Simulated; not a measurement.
Bi2Te2Pb2S3: field gradients against cell size

Reference cell: a COD entry (perhaps calculated rather than measured), its atoms then relaxed with PBE in this cell.

```
Bi Te Pb S
1.0
     4.26052    0.00000    0.00000
    -2.13026    3.68972    0.00000
     0.00000    0.00000   33.81797
Bi Te Pb S
4 4 4 6
Direct
  0.33333 0.66667 0.20293
  0.66667 0.33333 0.79707
  0.33333 0.66667 0.39807
  0.66667 0.33333 0.60193
  0.33333 0.66667 0.74408
  0.66667 0.33333 0.25592
  0.00000 0.00000 0.34507
  0.00000 0.00000 0.65493
  0.33333 0.66667 0.89896
  0.66667 0.33333 0.10104
  0.00000 0.00000 0.00000
  0.00000 0.00000 0.50000
  0.00000 0.00000 0.84882
  0.00000 0.00000 0.15118
  0.33333 0.66667 0.05044
  0.66667 0.33333 0.94956
  0.33333 0.66667 0.55024
  0.66667 0.33333 0.44976
```

Atoms are numbered from 1 in the order listed; like atoms form one site, named after its first atom.

All values are calculated (DFT, PBE, plane waves and PAW, scalar-relativistic, 420 eV cutoff, Γ-centred 8×8×1 k-points, Fermi–Dirac smearing 0.02 eV), not measured.

The cell is scaled uniformly, and the ions relax again at each size. Five of the sites with a gradient are followed.

```json
{"V/V₀": "0.97", "Bi1 V_zz (η)": "0.13 (0.00)", "Bi3 V_zz (η)": "0.054 (0.00)", "Te5 V_zz (η)": "3.17 (0.00)", "Te7 V_zz (η)": "3.24 (0.00)", "Pb9 V_zz (η)": "0.48 (0.00)"}
{"V/V₀": "0.98", "Bi1 V_zz (η)": "?", "Bi3 V_zz (η)": "?", "Te5 V_zz (η)": "?", "Te7 V_zz (η)": "?", "Pb9 V_zz (η)": "?"}
{"V/V₀": "1.00", "Bi1 V_zz (η)": "-0.73 (0.00)", "Bi3 V_zz (η)": "-0.78 (0.00)", "Te5 V_zz (η)": "0.95 (0.00)", "Te7 V_zz (η)": "1.06 (0.00)", "Pb9 V_zz (η)": "0.70 (0.00)"}
{"V/V₀": "1.03", "Bi1 V_zz (η)": "-1.58 (0.00)", "Bi3 V_zz (η)": "-1.62 (0.00)", "Te5 V_zz (η)": "-1.35 (0.00)", "Te7 V_zz (η)": "-1.20 (0.00)", "Pb9 V_zz (η)": "1.08 (0.00)"}
```

Task: Fill in the row for V/V₀ = 0.98 (V_zz in 10²¹ V/m²).

Result: Bi1: -0.088 (0.00), Bi3: -0.14 (0.00), Te5: 2.52 (0.00), Te7: 2.62 (0.00), Pb9: 0.46 (0.00). 

Spin–orbit coupling is left out, which by the program's warning shifts gradients at and beside heavy atoms such as Bi and Pb by some per cent, and by up to a factor of two. With a gap of 0.4 eV on this mesh, small gradients can still move by 0.1 × 10²¹ V/m² or more as the k-mesh gets denser.

Time and hardware: 4 timed runs behind this (inputs of 18 atoms) needed 44 to 69 s of wall time each, on 4 threads of Arm Neoverse V1. Launch command: `dft run input.yaml --threads 4 --pin off --max-ram 8192MiB --backend cpu --events-out ev --progress --plain --runs-dir out`. The hosts were shared, and the program was a development build.
